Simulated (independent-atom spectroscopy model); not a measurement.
LaVO₄: X-ray fluorescence

Material: LaVO₄, density 4.622 g/cm³ (from a DFT-relaxed cell). Calculated with the Sherman equation for a thick sample under monochromatic light: primary fluorescence only, ideal detector. Only a fixed set of main lines is modelled (Kα, Kβ; from Sc Lℓ, Lη, Lα, Lβ1-4,6,15, Lγ1-3; from Gd Mα and Mβ, which are rough), and Siegbahn partners within 80 eV are merged at their weighted mean. Lines under 1 keV or 0.3 % are left out.

Conditions: 12 keV photons, incidence 45°, take-off 45° from the surface.

```tsv
energy (keV)	assignment	relative intensity	depth (μm)
4.121	La Lℓ	2.4	4.2
4.529	La Lη	1.1	5.0
4.649	La Lα1,2	76.3	5.3
4.950	V Kα1,2	100.0	5.9
5.042	La Lβ1	50.0	6.1
5.062	La Lβ4	8.5	6.2
5.143	La Lβ3	13.3	6.3
5.212	La Lβ6	0.83	6.5
5.384	La Lβ2,15	16.1	6.8
5.427	V Kβ1,3	15.4	6.9
5.792	La Lγ1	4.5	3.3
6.069	La Lγ2,3	2.4	3.0
```

The depth is the 1/e sampling depth of each line in this geometry.

Question: How do the shares of the listed intensity compare with the atomic fractions?

Answer: La: 60.3 % of the intensity, 16.7 % of the atoms; V: 39.7 % of the intensity, 16.7 % of the atoms. Excitation, fluorescence yield and absorption in the matrix differ from line to line. No peak is listed for O (not excited, outside the range or under the cut).
